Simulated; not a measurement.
Input file for the program:

Input:
```yaml
crystal:
  lattice:
    - [-3.4711098097, 3.4711098097, 2.8106513072]
    - [3.4711098097, -3.4711098097, 2.8106513072]
    - [3.4711098097, 3.4711098097, -2.8106513072]
  atoms:
    - { symbol: Tl, position: [0.3393868672, 0.8393868672, 0.1787737344] }
    - { symbol: Tl, position: [0.6606131328, 0.1606131328, 0.8212262656] }
    - { symbol: Tl, position: [0.8393868672, 0.6606131328, 0.5] }
    - { symbol: Tl, position: [0.1606131328, 0.3393868672, 0.5] }
    - { symbol: Pt, position: [0.25, 0.25, 0.0] }
    - { symbol: Pt, position: [0.75, 0.75, 0.0] }
kpoints:
  mp_grid: { grid: [9, 9, 9] }
hamiltonian:
  xc: r2scan
  pseudopotentials: { kind: paw }
scf:
  occupations: { method: gaussian, width: 0.1 }
relax:
  f_tol: 0.01
  max_steps: 60
  cell: { stress_tol: 0.008 }
output: { eigenvalues: true }
```

Output (shortened):

```
Pseudopotential: Tl, paw, valence charge 13
Pseudopotential: Pt, paw, valence charge 18
Functional definition: r2SCAN
Crystal: 6 atoms, lattice volume = 135.458 Å³
Basis set: ecut = 500 eV, 3451 PW (Γ), exchange–correlation on 180×180×180 points (64 copies of the dense FFT grid, shifted against one another)
Bands: 53, of which v1, the nominal top of the filled ones, is band 44 counted from 1 (43 counted from 0)
Symmetry: 16 space group operations
Space group: I4/mcm (ITA 140), of the structure as read, at distance tolerance 5.1e-5 Å
k-points: 75 of 729
SCF iter   1: F=—  HF=-70908.601192 eV  |F-HF|=—  |Δ(HF+E_count)|=         —  Δρ=1.33e-2  dr2=3.27e-1  dr2_τ=7.18e-2  ethr=1.77e-3  ⟨swp⟩=6.4  Hψ=14270  notcnv=0  defer=26
preconditioner: auto → Kerker (q_TF=auto, 2.539 Å⁻¹)
SCF iter   2: F=—  HF=-70908.555280 eV  |F-HF|=—  |Δ(HF+E_count)|=   4.59e-2  Δρ=5.01e-3  dr2=3.32e-2  dr2_τ=8.25e-3  ethr=3.71e-4  ⟨swp⟩=2.2  Hψ=6105  notcnv=0  defer=226
SCF iter   3: F=—  HF=-70908.553155 eV  |F-HF|=—  |Δ(HF+E_count)|=   2.13e-3  Δρ=1.82e-3  dr2=5.88e-3  dr2_τ=2.13e-4  ethr=3.78e-5  ⟨swp⟩=2.9  Hψ=6474  notcnv=0  defer=226
SCF iter   4: F=—  HF=-70908.553189 eV  |F-HF|=—  |Δ(HF+E_count)|=   3.44e-5  Δρ=5.80e-4  dr2=7.26e-4  dr2_τ=2.83e-5  ethr=6.68e-6  ⟨swp⟩=2.3  Hψ=6266  notcnv=0  defer=226
SCF iter   5: F=—  HF=-70908.553362 eV  |F-HF|=—  |Δ(HF+E_count)|=   1.73e-4  Δρ=1.90e-4  dr2=1.19e-4  dr2_τ=5.19e-6  ethr=8.25e-7  ⟨swp⟩=2.1  Hψ=5240  notcnv=0  defer=226
SCF iter   6: F=—  HF=-70908.553370 eV  |F-HF|=—  |Δ(HF+E_count)|=   7.90e-6  Δρ=5.62e-5  dr2=3.89e-6  dr2_τ=3.74e-7  ethr=1.35e-7  ⟨swp⟩=2.0  Hψ=4638  notcnv=0  defer=226
SCF iter   7: F=—  HF=-70908.553547 eV  |F-HF|=—  |Δ(HF+E_count)|=   1.77e-4  Δρ=1.47e-5  dr2=3.63e-7  dr2_τ=2.82e-8  ethr=4.42e-9  ⟨swp⟩=2.0  Hψ=6460  notcnv=0  defer=226
SCF iter   8: F=-70908.553547 eV  HF=-70908.553547 eV  |F-HF|=3.93e-10  |Δ(HF+E_count)|=   2.07e-7  Δρ=3.77e-6  dr2=3.29e-8  dr2_τ=1.05e-9  ethr=1.14e-10  ⟨swp⟩=9.0  Hψ=16995  notcnv=0
SCF 1 converged in 8 iterations: F = -70908.553547 eV  dr2 = 3.29e-8
relax step   1: F+E_penalty+E_count = -70908.55354685 eV  Δ(F+E_penalty+E_count) = +0.000e0 eV  max|allowed force component| = 1.089e-2 eV/Å  Δτ_max = 0.0000 Å  P = +0.119 GPa  Ω = 135.458 Å³  (8 SCF iters, dr2 threshold 1.00e-7 eV, accepted)
Crystal: 6 atoms, lattice volume = 135.776 Å³
Basis set: ecut = 500 eV, 3467 PW (Γ), exchange–correlation on 180×180×180 points (64 copies of the dense FFT grid, shifted against one another)
iter 1 solved again at ethr=6.06e-7 eV; its pass at ethr=3.10e-3 eV (dr2=5.33e-4 eV) is discarded
SCF iter   1: F=—  HF=-70908.546309 eV  |F-HF|=—  |Δ(HF+E_count)|=         —  Δρ=5.73e-4  dr2=5.49e-4  dr2_τ=7.09e-3  ethr=6.06e-7  ⟨swp⟩=2.4  Hψ=19700  notcnv=0
preconditioner: auto → Kerker (q_TF=auto, 2.538 Å⁻¹)
SCF iter   2: F=—  HF=-70908.554279 eV  |F-HF|=—  |Δ(HF+E_count)|=   7.97e-3  Δρ=2.48e-4  dr2=4.08e-5  dr2_τ=1.96e-5  ethr=6.06e-7  ⟨swp⟩=2.0  Hψ=7160  notcnv=0
SCF iter   3: F=—  HF=-70908.554289 eV  |F-HF|=—  |Δ(HF+E_count)|=   9.67e-6  Δρ=1.34e-4  dr2=9.02e-6  dr2_τ=1.05e-6  ethr=4.64e-8  ⟨swp⟩=2.7  Hψ=6491  notcnv=0
SCF iter   4: F=—  HF=-70908.554295 eV  |F-HF|=—  |Δ(HF+E_count)|=   6.18e-6  Δρ=3.41e-5  dr2=1.21e-6  dr2_τ=1.84e-7  ethr=1.03e-8  ⟨swp⟩=2.0  Hψ=6643  notcnv=0
SCF iter   5: F=-70908.554296 eV  HF=-70908.554296 eV  |F-HF|=9.53e-8  |Δ(HF+E_count)|=   9.86e-7  Δρ=1.01e-5  dr2=1.98e-7  dr2_τ=3.62e-9  ethr=6.36e-10  ⟨swp⟩=5.4  Hψ=14515  notcnv=0
SCF 2 converged in 5 iterations: F = -70908.554296 eV  dr2 = 1.98e-7
relax step   2: F+E_penalty+E_count = -70908.55429589 eV  Δ(F+E_penalty+E_count) = -7.490e-4 eV  max|allowed force component| = 1.035e-2 eV/Å  Δτ_max = 0.0035 Å  P = -0.169 GPa  Ω = 135.776 Å³  energy of the carried Pulay correction = -4.527e-5 eV  (5 SCF …
Crystal: 6 atoms, lattice volume = 135.532 Å³
iter 1 solved again at ethr=2.02e-7 eV; its pass at ethr=3.10e-3 eV (dr2=1.78e-4 eV) is discarded
SCF iter   1: F=—  HF=-70908.553330 eV  |F-HF|=—  |Δ(HF+E_count)|=         —  Δρ=2.96e-4  dr2=1.93e-4  dr2_τ=9.15e-4  ethr=2.02e-7  ⟨swp⟩=2.0  Hψ=16281  notcnv=0
preconditioner: auto → Kerker (q_TF=auto, 2.539 Å⁻¹)
SCF iter   2: F=—  HF=-70908.554402 eV  |F-HF|=—  |Δ(HF+E_count)|=   1.07e-3  Δρ=1.11e-4  dr2=1.08e-5  dr2_τ=1.07e-5  ethr=2.02e-7  ⟨swp⟩=2.0  Hψ=7137  notcnv=0
SCF iter   3: F=—  HF=-70908.554554 eV  |F-HF|=—  |Δ(HF+E_count)|=   1.53e-4  Δρ=5.59e-5  dr2=2.33e-6  dr2_τ=1.77e-7  ethr=1.23e-8  ⟨swp⟩=2.0  Hψ=4586  notcnv=0
SCF iter   4: F=—  HF=-70908.554555 eV  |F-HF|=—  |Δ(HF+E_count)|=   4.03e-7  Δρ=1.06e-5  dr2=3.24e-7  dr2_τ=1.47e-8  ethr=2.65e-9  ⟨swp⟩=3.0  Hψ=7373  notcnv=0
SCF iter   5: F=-70908.554555 eV  HF=-70908.554555 eV  |F-HF|=4.00e-9  |Δ(HF+E_count)|=   3.60e-8  Δρ=3.22e-6  dr2=3.25e-8  dr2_τ=7.32e-10  ethr=1.81e-10  ⟨swp⟩=4.1  Hψ=12172  notcnv=0
SCF 3 converged in 5 iterations: F = -70908.554555 eV  dr2 = 3.25e-8
relax step   3: F+E_penalty+E_count = -70908.55455473 eV  Δ(F+E_penalty+E_count) = -2.588e-4 eV  max|allowed force component| = 5.018e-4 eV/Å  Δτ_max = 0.0017 Å  P = -0.004 GPa  Ω = 135.532 Å³  energy of the carried Pulay correction = -1.062e-5 eV  (5 SCF …
Crystal: 6 atoms, lattice volume = 135.532 Å³
iter 1 solved again at ethr=3.36e-8 eV; its pass at ethr=3.10e-3 eV (dr2=2.96e-5 eV) is discarded
SCF iter   1: F=—  HF=-70908.554393 eV  |F-HF|=—  |Δ(HF+E_count)|=         —  Δρ=4.62e-5  dr2=8.42e-8  dr2_τ=8.53e-8  ethr=3.36e-8  ⟨swp⟩=3.2  Hψ=24825  notcnv=0
preconditioner: auto → Kerker (q_TF=auto, 2.539 Å⁻¹)
SCF iter   2: F=—  HF=-70908.554572 eV  |F-HF|=—  |Δ(HF+E_count)|=   1.79e-4  Δρ=2.35e-5  dr2=3.17e-8  dr2_τ=2.30e-7  ethr=9.57e-11  ⟨swp⟩=2.1  Hψ=7140  notcnv=0
SCF iter   3: F=—  HF=-70908.554580 eV  |F-HF|=—  |Δ(HF+E_count)|=   7.87e-6  Δρ=1.45e-6  dr2=4.04e-9  dr2_τ=4.50e-10  ethr=3.60e-11  ⟨swp⟩=2.0  Hψ=6702  notcnv=0
SCF iter   4: F=—  HF=-70908.554580 eV  |F-HF|=—  |Δ(HF+E_count)|=   1.16e-8  Δρ=7.70e-7  dr2=9.12e-10  dr2_τ=2.52e-10  ethr=4.60e-12  ⟨swp⟩=2.1  Hψ=5312  notcnv=0
SCF iter   5: F=—  HF=-70908.554580 eV  |F-HF|=—  |Δ(HF+E_count)|=   1.02e-9  Δρ=2.21e-7  dr2=5.74e-11  dr2_τ=1.52e-11  ethr=1.04e-12  ⟨swp⟩=2.4  Hψ=6035  notcnv=0
SCF iter   6: F=—  HF=-70908.554580 eV  |F-HF|=—  |Δ(HF+E_count)|=  1.16e-10  Δρ=6.56e-8  dr2=5.95e-12  dr2_τ=9.13e-13  ethr=1.00e-12  ⟨swp⟩=1.0  Hψ=3975  notcnv=0
SCF iter   7: F=-70908.554580 eV  HF=-70908.554580 eV  |F-HF|=1.46e-11  |Δ(HF+E_count)|=    0.00e0  Δρ=2.47e-8  dr2=5.30e-13  dr2_τ=1.26e-13  ethr=1.00e-12  ⟨swp⟩=5.1  Hψ=15045  notcnv=0
SCF 4 converged in 7 iterations: F = -70908.554580 eV  dr2 = 5.30e-13
relax step   4: F+E_penalty+E_count = -70908.55458027 eV  Δ(F+E_penalty+E_count) = -2.555e-5 eV  max|allowed force component| = 5.068e-4 eV/Å  Δτ_max = 0.0000 Å  P = -0.004 GPa  Ω = 135.532 Å³  stress off target by 5.07e-3 GPa  SCF on the basis re-selected at …
basis re-selected at this cell: Δ(F+E_penalty+E_count) = -2.555e-5 eV, ΔP = +0.000 GPa vs the last step
the relaxation is at rest under the 16 symmetry operations that the run kept from its start: a minimum is not shown …
SCF converged after 7 iterations
Free energy (F): -70908.554580 eV
Harris-Foulkes:  -70908.554580 eV  (|F-HF|=1.46e-11)
Internal energy: -70908.542912 eV  (E = F + TS)
E sigma→0 (E₀):  -70908.548746 eV
Entropy (-TS):   -0.011668 eV (-1.945 meV/atom)
Fermi energy:    14.079653 eV
--- Per-component energies (eV) ---
  E_band       = -415.532715
  E_kinetic    = 2624.718059
  E_local      = -7730.670305  (includes V_loc(G=0)·N_el)
  E_nonlocal   = 1675.685184
  E_hartree    = 2976.622477
  E_xc         = -1372.650727
  E_vxc        = -1299.761648  (∫ρ·V_xc dr)
  E_paw        = -59737.417491  (= ΣΔE_a)
  E_vpaw       = -1729.978889  (= ΣTr[D̂ρ^β])
  E_aug_tail   = 0.000355  (compensation charges beyond the density's cutoff)
  E_vtau       = 91.229554  (kinetic-family band-sum trace: ∫τ·v_τ [+ j·A + Jᵃ·Aᵃ] dr)
  E_ewald      = -9348.526520
  E_core_change = 3.696055  (= ΣΔE_core)
  E_smearing   = -0.011668  (= −TS)
  E_closure    = 0.000000  (closes the sum)
  Σ components = -70908.554580   (vs F -70908.554580, Δ=0.00e0)
  [band-id]    e_kinetic+e_local+e_nonlocal+2·e_hartree+e_vxc+e_vpaw+e_augmentation_tail+e_vtau = -415.532735   (vs E_band -415.532715, Δ=-2.00e-5)
--- Forces (eV/Å), atoms counted from 1 ---
  atom   1  Tl    -0.00050676    -0.00050676     0.00000000
  atom   2  Tl     0.00050676     0.00050676     0.00000000
  atom   3  Tl     0.00050676    -0.00050676     0.00000000
  atom   4  Tl    -0.00050676     0.00050676     0.00000000
  atom   5  Pt     0.00000000     0.00000000     0.00000000
  atom   6  Pt     0.00000000     0.00000000     0.00000000
  max |Σ_I F_I| component: 4.16e-17 eV/Å
--- Stress (GPa, compression-positive) ---
       -0.005070       0.000000       0.000000
        0.000000      -0.005070       0.000000
        0.000000       0.000000      -0.001388
  P = ⅓ Tr σ = -0.0038 GPa (-0.038 kbar)
--- Band table (eV; the first three rows and the last of 75) ---
  k-point 0: bands = ["-86.0348", "-86.0248", "-39.8524", "-39.6696", "-39.6696", "-39.6486", "-39.6486", "-39.6285", "1.5578", "1.6649", "1.7301", "1.7301", "1.7671", "1.7970", "1.8162", "1.8696", "1.8696", "1.9256", "2.0413", "2.0753", "2.0753", "2.1034", …
  k-point 1: bands = ["-86.0348", "-86.0248", "-39.8524", "-39.6697", "-39.6696", "-39.6486", "-39.6486", "-39.6285", "1.5738", "1.6106", "1.7301", "1.7425", "1.7535", "1.8077", "1.8383", "1.8650", "1.9052", "1.9152", "2.0120", "2.0378", "2.0747", "2.1286", …
  k-point 2: bands = ["-86.0348", "-86.0248", "-39.8524", "-39.6698", "-39.6696", "-39.6486", "-39.6486", "-39.6285", "1.5535", "1.6190", "1.6757", "1.7547", "1.7664", "1.7841", "1.8534", "1.8727", "1.9384", "1.9531", "1.9816", "1.9841", "2.0731", "2.1365", …
  k-point 74: bands = ["-86.0348", "-86.0248", "-39.8526", "-39.6699", "-39.6699", "-39.6486", "-39.6486", "-39.6285", "1.5501", "1.5556", "1.5826", "1.7470", "1.8279", "1.8398", "1.8404", "1.8486", "1.9039", "1.9127", "1.9482", "1.9857", "2.0335", "2.0827", …
--- Relaxed structure (3 steps of the walk, 3 accepted, 1 SCFs on fresh bases) ---
  F+E_penalty+E_count = -70908.55458027 eV   max|allowed force component| = 5.068e-4 eV/Å   (the final SCF, on the basis selected at the relaxed cell)
  cell:  # Å, volume = 135.5323 Å³
    - [-3.464463421394732, 3.464463421394732, 2.822999694294513]
    - [3.464463421394732, -3.464463421394732, 2.822999694294513]
    - [3.464463421394732, 3.464463421394732, -2.822999694294513]
  atoms:
    - { symbol: Tl, position: [0.3395676748010509, 0.839567674801051, 0.17913534960210167] }
    - { symbol: Tl, position: [0.6604323251989491, 0.1604323251989492, 0.8208646503978984] }
    - { symbol: Tl, position: [0.8395676748010511, 0.6604323251989492, 0.5000000000000002] }
    - { symbol: Tl, position: [0.1604323251989492, 0.3395676748010509, 0.5000000000000001] }
    - { symbol: Pt, position: [0.25000000000000006, 0.25000000000000006, 0.0] }
    - { symbol: Pt, position: [0.7500000000000001, 0.7500000000000001, 0.0] }
```

Cost: around 3 core-minutes (rough) on shared cores.

The first step of the workflow began from a Materials Project structure, measured or hypothetical; the Crystallography Open Database files this formula in space group No. 140, but the cells were not matched. Its standing as an ambient phase is unchecked. The r²SCAN relaxation kept the symmetry of its start; its stability against distortions is not shown here. The run is not spin-polarised. Spin–orbit coupling is left out wherever it is not named.

Potentials: the later of the program's two PAW sets.

The program is a plane-wave DFT code.
